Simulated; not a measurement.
TiNi3 in space group P6_3/mmc (No. 194; Ni on 6h, Ti on 2c) at seven volumes, the unnamed program at the r²SCAN level (PAW), shape and atoms relaxed at each. One row is withheld.

```
V (Å³/atom)  P (GPa)
-----------  -------
10.378         24.84
10.720         15.16
11.062          6.95
11.404          0.00
11.747             ?
12.089        -10.89
12.431        -15.12
```

Fit the shown pressures and predict the withheld one.

Third-order Birch–Murnaghan: P = (3/2)B₀(x^(7/2) − x^(5/2))[1 + (3/4)(B′ − 4)(x − 1)] with x = (V₀/V)^(2/3). Least squares on the six rows gives V₀ = 11.404 Å³/atom, B₀ = 212.9 GPa, B′ = 4.50. At V = 11.747, x = 0.9804 and P = -5.90 GPa. The run itself gave -5.90 GPa.

The start of the workflow was typed in or built on a structure type; it is the Ni₃Sn type (D0₁₉), a hypothetical stacking for this compound. The known TiNi3 has the same space group but another stacking of its close-packed layers (D0₂₄), with Ti on 2a and 2c and Ni on 6g and 6h. The r²SCAN relaxation kept the symmetry of its start; its stability against distortions is not shown here. The workflow began spin-polarised and lost its moments.

Potentials: the earlier of the program's two PAW sets. The files were generated under PBE; for other functionals the program regenerates the frozen cores, and for LDA and PBEsol the local potential too.
